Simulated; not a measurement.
## GaO, first-principles data

GaO:
```xyz
8
Lattice="3.1010 0.0000 0.0000 -1.5505 2.6855 0.0000 0.0000 0.0000 12.6899" Properties=species:S:1:pos:R:3 pbc="T T T"
Ga     0.0000     1.7904     1.9280
Ga     1.5505     0.8952     8.2730
Ga     1.5505     0.8952    10.7620
Ga     0.0000     1.7904     4.4170
O      0.0000     1.7904     7.5574
O      1.5505     0.8952     1.2124
O      1.5505     0.8952     5.1325
O      0.0000     1.7904    11.4775
```

Space group P6_3/mmc (No. 194); conventional cell a = 3.101 Å, b = 3.101 Å, c = 12.690 Å, α = 90.00°, β = 90.00°, γ = 120.00°.

Method: DFT-PBE+D3(BJ) with PAW potentials. Geometry: relaxed at this level of theory. Other levels are named where they apply.

Cell and energy:

```json
{
  "volume_per_atom": "13.21 Å³",
  "density": "5.39 g/cm³",
  "Formation energy from the elements (no fitted shifts)": "-1.43 eV/atom"
}
```

Electronic structure:

```json
{
  "band_gap": "0.95 eV (smallest direct gap 0.96 eV)",
  "valence_band_maximum": "off the standard path, at k = (-0.062, 0.010, 0.000) in fractions of the reciprocal vectors",
  "conduction_band_minimum": "at Γ",
  "electron_effective_mass": "0.14, 0.26, 0.26 mₑ (principal values)",
  "Electron effective mass with spin–orbit coupling": "0.14, 0.26, 0.26 mₑ (principal values)",
  "Gap with spin–orbit coupling": "0.95 eV"
}
```

Mechanics:

```json
{
  "Bulk modulus (Birch–Murnaghan fit)": "48.2 GPa",
  "Pressure derivative B′": "13.6"
}
```

The start of the workflow was typed in or built on a structure type; neither database checked (COD, Materials Project) lists it. Its standing as an ambient phase is unchecked. Symmetry was held in the PBE+D3(BJ) relaxation; its stability against distortions is not shown here. The references are the lowest solids computed at this level, not always the standard phases (solids in place of the gases). Scalar-relativistic: spin–orbit coupling is off unless named, which matters more the heavier the elements.

Potentials: the earlier of the program's two PAW sets.
